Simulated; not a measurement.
The relaxed structure here is a generated cell of TiC: the first start was made by placing the elements on the sites of a structure type, and the end was not matched to a known phase here, so it may be hypothetical. Known forms of TiC include space group No. 225.

The end point of a relaxation of TiC. Space group Pm-3m (No. 221), CsCl type. Level of theory: PBEsol (plane waves to 420 eV, PAW, scalar-relativistic).

```cif
data_CTi
_chemical_formula_sum 'Ti1 C1'
_space_group_name_H-M_alt 'Pm-3m'
_space_group_IT_number 221
_space_group_name_Hall '-P 4 2 3'
_cell_length_a 2.68170
_cell_length_b 2.68170
_cell_length_c 2.68170
_cell_angle_alpha 90.000
_cell_angle_beta 90.000
_cell_angle_gamma 90.000
loop_
_atom_site_label
_atom_site_type_symbol
_atom_site_symmetry_multiplicity
_atom_site_Wyckoff_symbol
_atom_site_fract_x
_atom_site_fract_y
_atom_site_fract_z
_atom_site_occupancy
Ti1 Ti 1 a 0.00000 0.00000 0.00000 1
C1 C 1 b 0.50000 0.50000 0.50000 1
```

- Volume per atom = 9.64 Å³
- Density = 5.16 g/cm³
- Band gap = no gap (metallic)
- Density of states at the Fermi level = about 1.5 states/eV/atom (0.05 eV Fermi–Dirac broadening, 17×17×17 k-mesh)
- Shortest distances = C–Ti 2.32 Å; C–C 2.68 Å; Ti–Ti 2.68 Å
- k-mesh = 17×17×17

Band energies at high-symmetry points (eV from the Fermi level; labels of this space group; no spin-orbit coupling), from −5 eV up to 1.2 eV:

| point | energies |
|---|---|
| Γ | -1.68 -1.68 |
| X | -1.01 -1.01 -0.72 |
| M | -3.29 -3.29 -0.65 |
| R | – |

No spin polarisation in the result. A magnetic state may lie lower.

The run could not lower the symmetry of its start; a shaken copy of this end point relaxes with PBEsol to P6₃/mmc (No. 194), 1.04 eV/atom lower.
